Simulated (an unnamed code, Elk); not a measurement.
# Core holes on Ca in CaGa$_{2}$

```yaml
crystal:
  lattice:
    - [4.23886, 0.00000, 0.00000]
    - [-2.11943, 3.67096, 0.00000]
    - [0.00000, 0.00000, 4.41641]
  atoms:
    - { symbol: Ca, position: [0.00000, 0.00000, 0.00000] }
    - { symbol: Ga, position: [0.33333, 0.66667, 0.50000] }
    - { symbol: Ga, position: [0.66667, 0.33333, 0.50000] }
```

The cell is Materials Project entry mp-992, used as a structure alone.

All numbers are PBE results (scalar-relativistic) from Elk 11.2.3 (with local patches), with a Γ-centred 7×7×6 k mesh, Fermi–Dirac smearing of 0.082 eV, R·Kmax = 7, lmax = 8, sphere radii Ca 2.19, Ga 2.19 bohr, no spin polarisation. Methods: all-electron APW+lo with Dirac cores.

Elk's basis wasn't converged run by run.

Part or all of an electron is taken from a core state of atom 1 (Ca) and put into the lowest empty bands, so the cell stays neutral. The hole repeats at 4.2 Å and is shared by both spins, which makes its energy higher than that of a spin-polarised hole, most of all for deep s shells.

| hole | ground-state level below the Fermi level (eV) | ΔE per electron (eV) | level below the new Fermi level (eV) | valence charge drawn into the sphere (e) |
| --- | --- | --- | --- | --- |
| 0.50 in 2p3/2 | 327.32 | ? | ? | 0.361 |
| 1.00 in 2p3/2 | 327.32 | 345.01 | 361.73 | 0.850 |

Give the missing entry: row "0.50 in 2p3/2", column "level below the new Fermi level (eV)".

345.28.

What belongs in the row "0.50 in 2p3/2", column "ΔE per electron (eV)"?

336.42.

Which two entries should agree by Slater's transition-state argument, and do they?

The level at half a hole and the energy of the whole hole: 345.28 against 345.01 eV, a difference of 0.28 eV. The whole hole costs 17.7 eV more than the depth of the ground-state level.

What does the unnamed code give on PAW files with a hole dataset, in the same cell and mesh (cutoff 420 eV, files made under PBE, valence without spin)?

2s 421.54 eV, 1s 4033.10 eV, 2p 344.88 eV. For p, d and f shells these are weighted means of the spin–orbit lines, which lie above the line of higher j. The two programs treat the hole's spin and the core's relativity in different ways, so their absolute values needn't agree.

Replace the atom by Sc (the equivalent core). How alike is the screening?

The sphere gains 0.776 e over the ground state, against 0.850 e of valence charge with the whole hole.

Wall-clock times with 3 atoms in the input: unnamed code (2 runs), 3.7 to 5.3 s each. They ran on one thread of Intel Xeon 6975P-C (Granite Rapids). Each time covers all that its run computed. The hosts were shared, so the times are rough. The unnamed code was a development build.
